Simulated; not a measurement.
Settings compared: LaNiPSe

The input file (plane waves):

```yaml
crystal:
  lattice:
    - [4.433766, 0.0, 0.0]
    - [0.0, 4.433766, 0.0]
    - [0.0, 0.0, 8.876079]
  atoms:
    - { symbol: La, position: [0.25, 0.25, 0.1531] }
    - { symbol: La, position: [0.75, 0.75, 0.8469] }
    - { symbol: Ni, position: [0.75, 0.25, 0.5] }
    - { symbol: Ni, position: [0.25, 0.75, 0.5] }
    - { symbol: Se, position: [0.75, 0.25, 0.0] }
    - { symbol: Se, position: [0.25, 0.75, 0.0] }
    - { symbol: P, position: [0.25, 0.25, 0.626] }
    - { symbol: P, position: [0.75, 0.75, 0.374] }
  symmetry: { tolerance: 0.0003 }
kpoints:
  mp_grid: { grid: [4, 4, 2], shift: [0, 0, 0] }
magnetization:
  spin_polarized: false
scf:
  occupations: { method: fermi_dirac }
hamiltonian:
  pseudopotentials: { kind: paw }
  xc: r2scan
basis:
  ecutwfc: 500
output:
  forces: true
  stress: true
  eigenvalues: true
  write_density: true
  write_potential: true
  elf: true
  volumetric_format: npy
```

The command:

```bash
dft run input.yaml --threads 1 --pin off --max-ram 2560MiB --backend cpu --events-out ev --progress --plain --runs-dir out
```

Origin of the cell: a known structure type with other elements, at an estimated volume, so it need not be a known compound.

The smearing width isn't typed, so it takes its default of 0.1 eV.

Output of this run (shortened):

```
Pseudopotentials: kind: paw
Pseudopotential: La, paw, valence charge 11, recommended cutoff 500 eV (meta_gga), La.paw
Pseudopotential: Ni, paw, valence charge 18, recommended cutoff 500 eV (meta_gga), Ni.paw
Pseudopotential: Se, paw, valence charge 16, recommended cutoff 500 eV (meta_gga), Se.paw
Pseudopotential: P, paw, valence charge 5, recommended cutoff 500 eV (meta_gga), P.paw
Functional definition: r2SCAN
  exchange = r2scan_x(k0 = k0, k1 = k1, a1 = a1)
  correlation = r2scan_c
Crystal: 8 atoms, lattice volume = 174.488 Å³
Basis set: ecut = 500 eV, 4445 PW (Γ), exchange–correlation on 144×144×288 points (64 copies of the dense FFT grid, shifted against one another)
Bands: 60, of which v1, the nominal top of the filled ones, is band 50 counted from 1 (49 counted from 0)
[… 15 lines left out …]
Initial density: superposition of atomic densities (neutral atoms: chi_scale 0, normalization atom), corrected by the library's trained network
Functional: x = r2scan, c = r2scan; τ floored in thin density (d = 2e-4 eV/Å³)
SCF iter   1: F=—  HF=-36699.137097 eV  Δρ=2.61e-2  dr2=1.15e0  dr2_τ=1.41e-1  defer=2
SCF iter   2: F=—  HF=-36699.530782 eV  Δρ=3.80e-2  dr2=1.86e0  dr2_τ=1.16e-2  defer=2
SCF iter   3: F=—  HF=-36699.348827 eV  Δρ=6.96e-3  dr2=8.16e-2  dr2_τ=1.08e-3
SCF iter   4: F=—  HF=-36699.334749 eV  Δρ=3.44e-3  dr2=1.39e-2  dr2_τ=2.15e-4
SCF iter   5: F=—  HF=-36699.334472 eV  Δρ=6.96e-4  dr2=2.17e-3  dr2_τ=2.80e-5
[… 2 lines left out …]
SCF iter   8: F=—  HF=-36699.334536 eV  Δρ=5.79e-5  dr2=2.08e-5  dr2_τ=2.26e-7
SCF iter   9: F=—  HF=-36699.334619 eV  Δρ=6.37e-5  dr2=7.19e-6  dr2_τ=3.93e-8
SCF iter  10: F=—  HF=-36699.334618 eV  Δρ=3.20e-5  dr2=2.12e-6  dr2_τ=1.51e-8
SCF iter  11: F=—  HF=-36699.334618 eV  Δρ=2.55e-5  dr2=1.22e-6  dr2_τ=6.57e-9
SCF iter  12: F=-36699.334618 eV  HF=-36699.334618 eV  Δρ=5.63e-6  dr2=6.23e-8  dr2_τ=4.23e-10
SCF 1 converged in 12 iterations: F = -36699.334618 eV  dr2 = 6.23e-8
SCF converged after 12 iterations
Free energy (F): -36699.334618 eV
Harris-Foulkes:  -36699.334618 eV  (|F-HF|=5.18e-8)
Internal energy: -36699.186658 eV  (E = F + TS)
E sigma→0 (E₀):  -36699.260638 eV
Entropy (-TS):   -0.147960 eV (-18.495 meV/atom)
Fermi energy:    11.080383 eV
--- Per-component energies (eV) ---
  E_band       = -1635.422613
  E_kinetic    = 1345.416618
  E_local      = -16277.171753  (includes V_loc(G=0)·N_el)
  E_nonlocal   = 355.323458
  E_hartree    = 7329.146089
  E_xc         = -740.364007
  E_vxc        = -902.485916  (∫ρ·V_xc dr)
  E_paw        = -19174.743021  (= ΣΔE_a)
  E_vpaw       = -864.310617  (= ΣTr[D̂ρ^β])
  E_aug_tail   = 0.000054  (compensation charges beyond the density's cutoff)
  E_vtau       = 49.538033  (kinetic-family band-sum trace: ∫τ·v_τ [+ j·A + Jᵃ·Aᵃ] dr)
  E_ewald      = -9532.619757
  E_core_change = -4.174337  (= ΣΔE_core)
  E_smearing   = -0.147960  (= −TS)
  Σ components = -36699.334618   (vs F -36699.334618, Δ=0.00e0)
--- Forces (eV/Å), atoms counted from 1 ---
  atom   1  La     0.000000     0.000000     6.913068
[… 2 lines left out …]
  atom   4  Ni    -0.000000     0.000000    -0.000000
  atom   5  Se     0.000000     0.000000     0.000000
  atom   6  Se     0.000000     0.000000     0.000000
  atom   7  P      0.000000     0.000000    -1.566128
  atom   8  P      0.000000     0.000000     1.566128
  max |Σ_I F_I| component: 0.0 eV/Å
--- Stress (GPa, compression-positive) ---
       11.144513       0.000000       0.000000
        0.000000      11.144513       0.000000
        0.000000       0.000000       7.069299
  P = ⅓ Tr σ = 9.7861 GPa (97.861 kbar)
```

The same input was run again with these changes:

1. `scf.mixing.preconditioner` default → ldos
2. `basis.ecutwfc` 500 → "40.4 Ry"
3. `scf.mixing.preconditioner` default → resta
4. `basis.ecutwfc` 500 → "50 eV"; `scf.max_iter` default → 75

```tsv
run	end	SCF iterations	P (GPa)	max force component (eV/Å)	moment (μB)	ΔE(σ→0) (meV/atom)
base	converged	12	9.79	6.913	–	0
1	converged	9	9.79	6.913	–	0.00
2	converged	12	9.79	6.913	–	-0.71
3	converged	11	9.79	6.913	–	0.00
4	converged	10	-5182.38	5.361	–	784480.43
```

Energies are compared only where functional, datasets, charge and starting cell are the same.

Not properties of the system: run 4 (a cutoff far too low).

Caveats of the base run: no spin polarisation, so a magnetic state may lie lower; no spin-orbit coupling, though heavy elements are present; the given cell is far from equilibrium, with atoms too close or a volume far off; the k mesh is coarse if the cell is a metal.

Run 4: the cutoff lies below the datasets' advice.

Time of the base run: 10 s on 1 thread of AMD EPYC 9R45 96-Core Processor (Zen 5), with other jobs on the host, peak memory 0.97 GiB, from the program's own first density.
